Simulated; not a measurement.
A run. Input:

Input:
```yaml
crystal:
  lattice:
    - [1.9757815999, -4.9106800385, 0.0]
    - [1.9757815999, 4.9106800385, 0.0]
    - [0.0, 0.0, 3.6359275639]
  atoms:
    - { symbol: Sc, position: [0.1390566348, 0.8609433652, 0.75] }
    - { symbol: Sc, position: [0.8609433652, 0.1390566348, 0.25] }
    - { symbol: Si, position: [0.418412409, 0.581587591, 0.75] }
    - { symbol: Si, position: [0.581587591, 0.418412409, 0.25] }
kpoints:
  mp_grid: { grid: [16, 16, 16] }
hamiltonian:
  xc: pbesol
  pseudopotentials: { paw: { folder: ./paw }, kind: paw }
scf:
  occupations: { method: fermi_dirac, width: 0.1 }
elastic: { mode: relaxed_ion, stencil: two_point, amplitude: 0.005, f_tol: 0.0005 }
```

Output (shortened):

```
Pseudopotential: Sc, paw, valence charge 11
Pseudopotential: Si, paw, valence charge 4
Functional definition: PBEsol
Crystal: 4 atoms, lattice volume = 70.555 Å³
Basis set: ecut = 420 eV, 1371 PW (Γ), exchange–correlation on 72×72×50 points (8 copies of the dense FFT grid, shifted against one another)
Bands: 19, of which v1, the nominal top of the filled ones, is band 15 counted from 1 (14 counted from 0)
Symmetry: 8 space group operations
Space group: Cmcm (ITA 63), of the structure as read, at distance tolerance 4.1e-5 Å
k-points: 657 of 4096
the search or the solves at the SCF's close seem to have found levels that the self-consistency loop had missed (the run counts 3) …
SCF 1 converged in 11 iterations: F = -5469.403436 eV  dr2 = 1.60e-14
relax step   1: F+E_penalty+E_count = -5469.40343631 eV  Δ(F+E_penalty+E_count) = +0.000e0 eV  max|allowed force component| = 3.637e-2 eV/Å  Δτ_max = 0.0000 Å  (11 SCF iters, accepted)
Crystal: 4 atoms, lattice volume = 70.555 Å³
SCF 2 converged in 10 iterations: F = -5469.403479 eV  dr2 = 8.60e-14
relax step   2: F+E_penalty+E_count = -5469.40347925 eV  Δ(F+E_penalty+E_count) = -4.294e-5 eV  max|allowed force component| = 2.005e-2 eV/Å  Δτ_max = 0.0028 Å  (10 SCF iters, accepted)
Crystal: 4 atoms, lattice volume = 70.555 Å³
SCF 3 converged in 9 iterations: F = -5469.403524 eV  dr2 = 1.06e-14
relax step   3: F+E_penalty+E_count = -5469.40352419 eV  Δ(F+E_penalty+E_count) = -4.494e-5 eV  max|allowed force component| = 5.487e-3 eV/Å  Δτ_max = 0.0029 Å  (9 SCF iters, accepted)
Crystal: 4 atoms, lattice volume = 70.555 Å³
SCF 4 converged in 8 iterations: F = -5469.403528 eV  dr2 = 3.56e-15
relax step   4: F+E_penalty+E_count = -5469.40352844 eV  Δ(F+E_penalty+E_count) = -4.245e-6 eV  max|allowed force component| = 3.287e-5 eV/Å  Δτ_max = 0.0005 Å  (8 SCF iters, accepted)
Crystal: 4 atoms, lattice volume = 70.555 Å³
SCF 5 converged in 10 iterations: F = -5469.403528 eV  dr2 = 1.85e-16
Crystal: 4 atoms, lattice volume = 70.202 Å³
Basis set: ecut = 420 eV, 1355 PW (Γ), exchange–correlation on 72×72×50 points (8 copies of the dense FFT grid, shifted against one another)
SCF 6 converged in 10 iterations: F = -5469.402737 eV  dr2 = 8.15e-15
relax step   1: F+E_penalty+E_count = -5469.40273653 eV  Δ(F+E_penalty+E_count) = +0.000e0 eV  max|allowed force component| = 1.874e-2 eV/Å  Δτ_max = 0.0000 Å  (10 SCF iters, accepted)
Crystal: 4 atoms, lattice volume = 70.202 Å³
SCF 7 converged in 9 iterations: F = -5469.402790 eV  dr2 = 7.17e-15
relax step   2: F+E_penalty+E_count = -5469.40279013 eV  Δ(F+E_penalty+E_count) = -5.361e-5 eV  max|allowed force component| = 1.344e-4 eV/Å  Δτ_max = 0.0024 Å  (9 SCF iters, accepted)
Crystal: 4 atoms, lattice volume = 70.202 Å³
SCF 8 converged in 8 iterations: F = -5469.402790 eV  dr2 = 5.54e-14
Crystal: 4 atoms, lattice volume = 70.907 Å³
SCF 9 converged in 10 iterations: F = -5469.402250 eV  dr2 = 2.23e-14
relax step   1: F+E_penalty+E_count = -5469.40225048 eV  Δ(F+E_penalty+E_count) = +0.000e0 eV  max|allowed force component| = 1.800e-2 eV/Å  Δτ_max = 0.0000 Å  (10 SCF iters, accepted)
Crystal: 4 atoms, lattice volume = 70.907 Å³
SCF 10 converged in 9 iterations: F = -5469.402300 eV  dr2 = 7.62e-15
relax step   2: F+E_penalty+E_count = -5469.40230043 eV  Δ(F+E_penalty+E_count) = -4.995e-5 eV  max|allowed force component| = 2.175e-4 eV/Å  Δτ_max = 0.0023 Å  (9 SCF iters, accepted)
Crystal: 4 atoms, lattice volume = 70.907 Å³
[...]
k-points: 1170 of 4096
SCF 37 converged in 10 iterations: F = -5469.403122 eV  dr2 = 1.77e-15
relax step   1: F+E_penalty+E_count = -5469.40312181 eV  Δ(F+E_penalty+E_count) = +0.000e0 eV  max|allowed force component| = 2.486e-2 eV/Å  Δτ_max = 0.0000 Å  (10 SCF iters, accepted)
Crystal: 4 atoms, lattice volume = 70.554 Å³
SCF 38 converged in 8 iterations: F = -5469.403189 eV  dr2 = 2.73e-14
relax step   2: F+E_penalty+E_count = -5469.40318880 eV  Δ(F+E_penalty+E_count) = -6.699e-5 eV  max|allowed force component| = 1.171e-3 eV/Å  Δτ_max = 0.0028 Å  (8 SCF iters, accepted)
Crystal: 4 atoms, lattice volume = 70.554 Å³
SCF 39 converged in 7 iterations: F = -5469.403189 eV  dr2 = 7.67e-15
relax step   3: F+E_penalty+E_count = -5469.40318898 eV  Δ(F+E_penalty+E_count) = -1.777e-7 eV  max|allowed force component| = 5.661e-4 eV/Å  Δτ_max = 0.0001 Å  (7 SCF iters, accepted)
Crystal: 4 atoms, lattice volume = 70.554 Å³
SCF 40 converged in 6 iterations: F = -5469.403189 eV  dr2 = 4.37e-14
relax step   4: F+E_penalty+E_count = -5469.40318902 eV  Δ(F+E_penalty+E_count) = -4.010e-8 eV  max|allowed force component| = 7.667e-6 eV/Å  Δτ_max = 0.0001 Å  (6 SCF iters, accepted)
Crystal: 4 atoms, lattice volume = 70.554 Å³
SCF 41 converged in 8 iterations: F = -5469.403189 eV  dr2 = 5.65e-14
Crystal: 4 atoms, lattice volume = 70.554 Å³
SCF 42 converged in 10 iterations: F = -5469.403122 eV  dr2 = 1.77e-15
relax step   1: F+E_penalty+E_count = -5469.40312181 eV  Δ(F+E_penalty+E_count) = +0.000e0 eV  max|allowed force component| = 2.486e-2 eV/Å  Δτ_max = 0.0000 Å  (10 SCF iters, accepted)
Crystal: 4 atoms, lattice volume = 70.554 Å³
SCF 43 converged in 8 iterations: F = -5469.403189 eV  dr2 = 2.75e-14
relax step   2: F+E_penalty+E_count = -5469.40318892 eV  Δ(F+E_penalty+E_count) = -6.711e-5 eV  max|allowed force component| = 8.408e-4 eV/Å  Δτ_max = 0.0028 Å  (8 SCF iters, accepted)
Crystal: 4 atoms, lattice volume = 70.554 Å³
SCF 44 converged in 7 iterations: F = -5469.403189 eV  dr2 = 5.95e-15
relax step   3: F+E_penalty+E_count = -5469.40318902 eV  Δ(F+E_penalty+E_count) = -9.609e-8 eV  max|allowed force component| = 4.720e-5 eV/Å  Δτ_max = 0.0001 Å  (7 SCF iters, accepted)
Crystal: 4 atoms, lattice volume = 70.554 Å³
SCF 45 converged in 8 iterations: F = -5469.403189 eV  dr2 = 8.04e-14
SCF converged after 10 iterations
Stability not checked: this state was not tested for a lower state beside it, because too few of the mixer's solves of this state at the end of the SCF gave a …
Free energy (F): -5469.403528 eV
Harris-Foulkes:  -5469.403528 eV  (|F-HF|=9.09e-13)
Internal energy: -5469.334812 eV  (E = F + TS)
E sigma→0 (E₀):  -5469.369170 eV
Entropy (-TS):   -0.068716 eV (-17.179 meV/atom)
Fermi energy:    10.533804 eV
--- Per-component energies (eV) ---
  E_band       = -265.246358
  E_kinetic    = 501.758734
  E_local      = -1706.051880  (includes V_loc(G=0)·N_el)
  E_nonlocal   = 332.112922
  E_hartree    = 632.733215
  E_xc         = -285.649021
  E_vxc        = -310.548134  (∫ρ·V_xc dr)
  E_paw        = -2929.316868  (= ΣΔE_a)
  E_vpaw       = -347.984593  (= ΣTr[D̂ρ^β])
  E_aug_tail   = 0.000162  (compensation charges beyond the density's cutoff)
  E_ewald      = -2015.243248
  E_core_change = 0.321172  (= ΣΔE_core)
  E_smearing   = -0.068716  (= −TS)
  E_closure    = 0.000000  (closes the sum)
  Σ components = -5469.403528   (vs F -5469.403528, Δ=0.00e0)
--- Forces (eV/Å), atoms counted from 1 ---
  atom   1  Sc     0.00000000     0.00001378     0.00000000
  atom   2  Sc     0.00000000    -0.00001378     0.00000000
  atom   3  Si     0.00000000    -0.00003287     0.00000000
  atom   4  Si     0.00000000     0.00003287     0.00000000
  max |Σ_I F_I| component: 0.00e0 eV/Å
--- Stress (GPa, compression-positive) ---
       -0.114193       0.000000       0.000000
        0.000000       0.069017       0.000000
        0.000000       0.000000       0.245055
  P = ⅓ Tr σ = 0.0666 GPa (0.666 kbar)
--- Band table (eV; the first three rows and the last of 657) ---
  k-point 0: bands = ["-38.3280", "-38.2861", "-17.1951", "-17.1048", "-17.0670", "-17.0621", "-16.9593", "-16.9560", "-0.4753", "4.6063", "7.3062", "8.3428", "9.0285", "9.3465", "10.5899", "11.2713", "11.9840", "12.5104", "12.5275"]
  k-point 1: bands = ["-38.3273", "-38.2863", "-17.1926", "-17.1041", "-17.0670", "-17.0645", "-16.9612", "-16.9605", "-0.4311", "4.6247", "7.3381", "8.3441", "8.4250", "9.8596", "10.5679", "11.0782", "11.9398", "12.5184", "12.6812"]
  k-point 2: bands = ["-38.3255", "-38.2869", "-17.1851", "-17.1019", "-17.0712", "-17.0669", "-16.9734", "-16.9670", "-0.2991", "4.6650", "7.4315", "7.6706", "8.3486", "10.3627", "10.4841", "10.6822", "11.8436", "12.5467", "12.9455"]
  k-point 656: bands = ["-38.3013", "-38.3013", "-17.1968", "-17.1968", "-17.0759", "-17.0759", "-16.9722", "-16.9722", "2.5062", "2.5062", "6.2130", "6.2130", "9.1328", "9.1328", "10.4732", "10.4732", "11.9912", "11.9912", "12.8532"]
--- Elastic constants: 6 strain directions × 2 members + reference (group order 8) ---
  dense FFT box of the reference and of every strained cell: 36×36×25
  strains applied: 11, 22, 33, 23, 13, 12; error gains …
  reference relaxed by the batch: 4 steps …
  largest displacement 2.4e-3 Å; the constants are those of the deck's cell at these positions:
  atoms:
    - { symbol: Sc, position: [0.1390090146849608, 0.8609909853150393, 0.7499999999999998] }
    - { symbol: Sc, position: [0.8609909853150393, 0.1390090146849608, 0.24999999999999994] }
    - { symbol: Si, position: [0.41865344511557323, 0.5813465548844268, 0.7499999999999998] }
    - { symbol: Si, position: [0.5813465548844268, 0.41865344511557323, 0.24999999999999994] }
  C = ∂σ_k/∂η_j (tension-positive GPa; Voigt order 11 22 33 23 13 12):
       178.595     46.792     83.687      0.000      0.000      0.000
        46.975    252.842     33.728      0.000      0.000      0.000
        84.047     33.911    215.288      0.000      0.000      0.000
         0.000      0.000      0.000     49.005      0.000      0.000
         0.000      0.000      0.000      0.000    123.450      0.000
         0.000      0.000      0.000      0.000      0.000     61.667
  reference stress σ⁰ (GPa):      0.114     -0.069     -0.245      0.000      0.000      0.000
  moduli (Voigt/Reuss/Hill, GPa): K = 108.43/108.07/108.25   G = 78.97/69.01/73.99   E = 180.78   ν = 0.222
  mechanically stable: yes (min eigenvalue of sym C = 49.00 GPa)
  strain η (Voigt 11):  stress-route row diagonal C_11 = 178.59 GPa, energy-path curvature d²(F+E_count+ΔE)/dδ²/Ω₀ = 178.60 GPa
         δ    σ_11 (GPa)             F (eV)   n_scf  n_hpsi   n_pw
    -5.000e-3      -0.7879       -5469.4027901       8  213662   1394   relax 2 steps, max|allowed force component| 1.34e-4 eV/Å
     5.000e-3       0.9980       -5469.4023004       9  247611   1416   relax 2 steps, max|allowed force component| 2.18e-4 eV/Å
  strain η (Voigt 22):  stress-route row diagonal C_22 = 252.84 GPa, energy-path curvature d²(F+E_count+ΔE)/dδ²/Ω₀ = 252.83 GPa
         δ    σ_22 (GPa)             F (eV)   n_scf  n_hpsi   n_pw
    -5.000e-3      -1.3586       -5469.4019661       8  210044   1394   relax 2 steps, max|allowed force component| 4.37e-4 eV/Å
     5.000e-3       1.1698       -5469.4023072       8  212836   1416   relax 3 steps, max|allowed force component| 1.66e-5 eV/Å
  strain η (Voigt 33):  stress-route row diagonal C_33 = 215.29 GPa, energy-path curvature d²(F+E_count+ΔE)/dδ²/Ω₀ = 215.29 GPa
         δ    σ_33 (GPa)             F (eV)   n_scf  n_hpsi   n_pw
    -5.000e-3      -1.3365       -5469.4017929       8  211745   1396   relax 2 steps, max|allowed force component| 2.36e-4 eV/Å
     5.000e-3       0.8164       -5469.4028938       8  211923   1412   relax 2 steps, max|allowed force component| 3.92e-4 eV/Å
  strain η (Voigt 23):  stress-route row diagonal C_44 = 49.00 GPa, energy-path curvature d²(F+E_count+ΔE)/dδ²/Ω₀ = 49.09 GPa
         δ    σ_23 (GPa)             F (eV)   n_scf  n_hpsi   n_pw
    -5.000e-3      -0.2450       -5469.4032583       8  380593   1401   relax 3 steps, max|allowed force component| 2.79e-4 eV/Å
     5.000e-3       0.2450       -5469.4032583       8  379922   1401   relax 3 steps, max|allowed force component| 2.74e-4 eV/Å
  strain η (Voigt 13):  stress-route row diagonal C_55 = 123.45 GPa, energy-path curvature d²(F+E_count+ΔE)/dδ²/Ω₀ = 123.48 GPa
         δ    σ_13 (GPa)             F (eV)   n_scf  n_hpsi   n_pw
    -5.000e-3      -0.6172       -5469.4028487       8  357233   1401   relax 1 steps, max|allowed force component| 2.58e-4 eV/Å
     5.000e-3       0.6172       -5469.4028487       8  357117   1401   relax 1 steps, max|allowed force component| 2.58e-4 eV/Å
  strain η (Voigt 12):  stress-route row diagonal C_66 = 61.67 GPa, energy-path curvature d²(F+E_count+ΔE)/dδ²/Ω₀ = 61.66 GPa
         δ    σ_12 (GPa)             F (eV)   n_scf  n_hpsi   n_pw
    -5.000e-3      -0.3083       -5469.4031890       8  376627   1402   relax 4 steps, max|allowed force component| 7.67e-6 eV/Å
     5.000e-3       0.3083       -5469.4031890       8  380921   1402   relax 3 steps, max|allowed force component| 4.72e-5 eV/Å
```

Cost: very roughly 40 core-minutes on shared cores.

The first step of the workflow began from a Materials Project structure, measured or hypothetical; the Crystallography Open Database copy checked does not list it. Whether it is the stable phase at ambient conditions was not checked. Symmetry was held in the PBEsol relaxation; its stability against distortions is not shown here. No spin polarisation was allowed. As this level gives no gap, shear constants depend on the k-mesh and smearing (Fermi–Dirac, 0.1 eV here).

Potentials: the earlier of the program's two PAW sets. The files were generated under PBE; for other functionals the program regenerates the frozen cores, and for LDA and PBEsol the local potential too.

The program is a plane-wave DFT code.
